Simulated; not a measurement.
The following input was run with an electronic-structure code.

```yaml
crystal:
  lattice:
    - [4.0589961617, 0.0, 0.0]
    - [0.0, 4.0589961617, 0.0]
    - [0.0, 0.0, 4.0589961617]
  atoms:
    - { symbol: B, position: [0.0, 0.0, 0.0] }
    - { symbol: In, position: [0.0, 0.5, 0.5] }
    - { symbol: In, position: [0.5, 0.0, 0.5] }
    - { symbol: In, position: [0.5, 0.5, 0.0] }
basis:
  ecutwfc: 420
kpoints:
  mp_grid: { grid: [10, 10, 10] }
hamiltonian:
  xc: pbe
scf:
  occupations: { method: gaussian, width: 0.1 }
output:
  forces: true
  stress: true
  eigenvalues: true
```

It can be run as
```bash
dft run input.yaml --threads 1 --pin off --backend cpu --events-out ev --progress --plain --runs-dir out  # memory cap (--max-ram) not shown
```

The calculation used DFT PBE, scalar-relativistic, plane waves, PAW.

Abridged output (iterations and final results):

```
SCF iter   1: F=—  HF=-16944.578848 eV  |F-HF|=—  |Δ(HF+E_count)|=         —  Δρ=1.80e-3  dr2=2.89e-3  ethr=1.77e-3  ⟨swp⟩=6.9  Hψ=7034  notcnv=0
SCF iter   2: F=—  HF=-16944.577917 eV  |F-HF|=—  |Δ(HF+E_count)|=   9.32e-4  Δρ=1.11e-3  dr2=1.34e-3  ethr=6.88e-6  ⟨swp⟩=2.1  Hψ=2785  notcnv=0
SCF iter   3: F=—  HF=-16944.577619 eV  |F-HF|=—  |Δ(HF+E_count)|=   2.97e-4  Δρ=2.81e-4  dr2=1.37e-4  ethr=3.20e-6  ⟨swp⟩=2.0  Hψ=1768  notcnv=0
SCF iter   4: F=—  HF=-16944.577577 eV  |F-HF|=—  |Δ(HF+E_count)|=   4.26e-5  Δρ=7.55e-5  dr2=4.33e-6  ethr=3.26e-7  ⟨swp⟩=2.9  Hψ=2589  notcnv=0
SCF iter   5: F=—  HF=-16944.577588 eV  |F-HF|=—  |Δ(HF+E_count)|=   1.12e-5  Δρ=1.62e-5  dr2=1.65e-7  ethr=1.03e-8  ⟨swp⟩=2.0  Hψ=1723  notcnv=0
SCF iter   6: F=-16944.577588 eV  HF=-16944.577588 eV  |F-HF|=1.70e-9  |Δ(HF+E_count)|=   4.24e-8  Δρ=3.59e-6  dr2=6.95e-9  ethr=2.38e-10  ⟨swp⟩=6.0  Hψ=5547  notcnv=0
SCF 1 converged in 6 iterations: F = -16944.577588 eV  dr2 = 6.95e-9
SCF converged after 6 iterations
Free energy (F): -16944.577588 eV
Harris-Foulkes:  -16944.577588 eV  (|F-HF|=1.70e-9)
Internal energy: -16944.572919 eV  (E = F + TS)
E sigma→0 (E₀):  -16944.575254 eV
Entropy (-TS):   -0.004669 eV (-1.167 meV/atom)
Fermi energy:    14.439683 eV
--- Per-component energies (eV) ---
  E_band       = 88.772384
  E_kinetic    = 778.565080
  E_local      = -2903.482322  (includes V_loc(G=0)·N_el)
  E_nonlocal   = 1115.712001
  E_hartree    = 1173.400897
  E_xc         = -683.044002
  E_vxc        = -342.663294  (∫ρ·V_xc dr)
  E_paw        = -12539.284736  (= ΣΔE_a)
  E_vpaw       = -906.162259  (= ΣTr[D̂ρ^β])
  E_aug_tail   = 0.000076  (compensation charges beyond the density's cutoff)
  E_ewald      = -3886.439912
  E_smearing   = -0.004669  (= −TS)
--- Forces (eV/Å), atoms counted from 1 ---
  atom   1  B      0.00000000     0.00000000     0.00000000
  atom   2  In     0.00000000     0.00000000     0.00000000
  atom   3  In     0.00000000     0.00000000     0.00000000
  atom   4  In     0.00000000     0.00000000     0.00000000
--- Stress (GPa, compression-positive) ---
       26.255833       0.000000       0.000000
        0.000000      26.255833       0.000000
        0.000000       0.000000      26.255833
  P = ⅓ Tr σ = 26.2558 GPa (262.558 kbar)
--- Band table (eV; the first three rows and the last of 56) ---
  k-point 0: bands = ["-1.7592", "-1.6146", "-1.6146", "-1.6146", "-1.1910", "-1.1910", "-0.6353", "-0.6353", "-0.6353", "-0.4586", "-0.4586", "-0.1823", "-0.0930", "-0.0930", "-0.0930", "1.9508", "10.8363", "10.8363", "10.8363", "11.4398", "13.7227", "13.7227", "17.2463", "17.2463", "17.2463", "20.6689"]
  k-point 1: bands = ["-1.7305", "-1.6084", "-1.5860", "-1.5860", "-1.1852", "-1.1675", "-0.6420", "-0.6395", "-0.6395", "-0.4810", "-0.4580", "-0.2009", "-0.1379", "-0.1379", "-0.0929", "2.0472", "9.7372", "10.9659", "10.9659", "11.8708", "13.7905", "14.5236", "17.0411", "17.1322", "17.1322", "20.0961"]
  k-point 2: bands = ["-1.6494", "-1.5917", "-1.5018", "-1.5018", "-1.1698", "-1.1008", "-0.6601", "-0.6527", "-0.6527", "-0.5472", "-0.4566", "-0.2622", "-0.2622", "-0.2545", "-0.0929", "2.3399", "8.2449", "11.3444", "11.3444", "12.1016", "13.9956", "15.8505", "16.6727", "16.6727", "16.9070", "18.9491"]
  k-point 55: bands = ["-1.4250", "-1.4250", "-1.4250", "-1.3599", "-1.1277", "-1.1277", "-1.1277", "-0.6364", "-0.6364", "-0.6364", "-0.4962", "-0.4962", "-0.1842", "-0.1842", "-0.1842", "8.8017", "8.9617", "9.3802", "9.3802", "9.3802", "10.1804", "10.1804", "10.1804", "20.5729", "20.5729", "20.5729"]
```

The calculation finished and met its thresholds.

Run time: the PBE single point behind this (4 atoms in its input) took 17 s (wall time) on one thread (processor not recorded). The program was a development build.
